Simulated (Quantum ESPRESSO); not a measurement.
Electric field gradients in TiO₂

```
CELL_PARAMETERS angstrom
      4.54535     0.00000     0.00000
      0.00000     5.51962     0.00000
      0.00000     0.00000     4.90920
ATOMIC_POSITIONS crystal
  Ti 0.50000 0.67299 0.75000
  Ti 0.50000 0.32701 0.25000
  Ti 0.00000 0.82701 0.25000
  Ti 0.00000 0.17299 0.75000
  O  0.72855 0.61828 0.08135
  O  0.27145 0.38172 0.91865
  O  0.77145 0.88172 0.58135
  O  0.22855 0.11828 0.41865
  O  0.22855 0.88172 0.91865
  O  0.77145 0.11828 0.08135
  O  0.27145 0.61828 0.41865
  O  0.72855 0.38172 0.58135
```
The cell comes from the Materials Project (a computed structure). It is TiO2 in Pbcn; whether this form has been observed was not checked. Stability against distortions was not tested. Forces on the atoms reach 0.13 eV/Å at this level. The run has no spin polarisation.

Computed: field gradients by a PBE PAW density (pw.x of a modified build of Quantum ESPRESSO, JTH datasets) with the all-electron reconstruction of Petrilli and co-workers, 22.5 Ha, k-mesh 5×4×5 through Γ.

```
site                            site symmetry  Vzz (10²¹ V/m²)   η_Q  ∣C_Q∣ (MHz)
------------------------------  -------------  ---------------  ----  -----------
Ti (atoms 1, 2, 3, 4)                       2             2.82  0.27  20.6 (⁴⁷Ti)
O (atoms 5, 6, 7, 8, 9, 10, …)              1            -2.63  0.60   1.63 (¹⁷O)
```

Quadrupole moments taken as inputs (sizes, barn, from the tables of PySCF and pymatgen): ⁴⁷Ti 0.302, ¹⁷O 0.0256.

Convention: |Vzz| is the largest principal value, η_Q = (Vxx − Vyy)/Vzz, |C_Q| = |eQVzz/h|. Cores are frozen. Against all-electron runs on small test molecules, this scheme's |Vzz| missed by −2 to +6 % on O. Ti had no test against all-electron runs. The structure is static (0 K, no zero-point motion).
